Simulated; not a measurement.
The relaxed structure here is a generated cell of AlP: the first start was made by placing the elements on the sites of a structure type, and the end was not matched to a known phase here, so it may be hypothetical. Known forms of AlP include space group No. 216.

A relaxed structure of AlP. Space group Pmna (No. 53). The numbers are results of PBEsol (plane waves to 420 eV, PAW, scalar-relativistic), not measurements.

```cif
data_Al4P4
_chemical_formula_sum 'Al4 P4'
_space_group_name_H-M_alt 'Pmna'
_space_group_IT_number 53
_space_group_name_Hall '-P 2ac 2'
_cell_length_a 9.88426
_cell_length_b 2.67514
_cell_length_c 4.95584
_cell_angle_alpha 90.000
_cell_angle_beta 90.000
_cell_angle_gamma 90.000
loop_
_atom_site_label
_atom_site_type_symbol
_atom_site_symmetry_multiplicity
_atom_site_Wyckoff_symbol
_atom_site_fract_x
_atom_site_fract_y
_atom_site_fract_z
_atom_site_occupancy
Al1 Al 4 g 0.25000 0.25134 0.25000 1
P1 P 4 h 0.00000 0.44082 0.27973 1
```

| Property | Value |
|---|---|
| Volume per atom | 16.38 Å³ |
| Band gap | no gap (metallic) |
| Density of states at the Fermi level | about 0.36 states/eV/atom (0.05 eV Fermi–Dirac broadening, 5×17×10 k-mesh) |
| Shortest distances | P–P 2.21 Å; Al–P 2.53 Å; Al–Al 2.68 Å |
| k-mesh | 5×17×10 |

Band energies at high-symmetry points (eV from the Fermi level; labels of this space group; no spin-orbit coupling), from −5 eV up to 2.3 eV:

```json
[
 {"point": "Γ", "energies": "-4.62 -3.22 -2.49 -1.68 -1.08 -0.97 1.05 2.23"},
 {"point": "X", "energies": "-3.87 -3.87 -3.86 -3.86 -2.36 -2.36 1.16 1.16"},
 {"point": "S", "energies": "-4.90 -4.90 -3.90 -3.90 -3.14 -3.14 -3.03 -3.03 -0.70 -0.70 -0.37 -0.37 1.06 1.06 1.86 1.86"},
 {"point": "Y", "energies": "-4.06 -4.00 -3.99 -3.33 -3.26 -2.92 -2.08 -1.89 -1.13 -0.61 0.66 0.71 1.25 1.69 2.07"},
 {"point": "Z", "energies": "-2.10 -2.10 0.04 0.04 0.24 0.24"},
 {"point": "U", "energies": "-2.59 -2.59 -2.49 -2.49 -1.89 -1.89 0.23 0.23"},
 {"point": "R", "energies": "-3.81 -3.81 -3.13 -3.13 -1.87 -1.87 -1.77 -1.77 0.34 0.34 1.51 1.51 1.76 1.76"},
 {"point": "T", "energies": "-4.92 -4.92 -4.25 -4.25 -2.60 -2.60 -2.01 -2.01 -1.39 -1.39 -0.01 -0.01 0.65 0.65"}
]
```

No spin polarisation in the result.

The run could not lose the symmetry of its start: the end is stationary, and may be a saddle point rather than a minimum.

It was reached from a disturbed copy of a Cmmm (No. 65) cell, against which it lies -0.10 eV/atom.
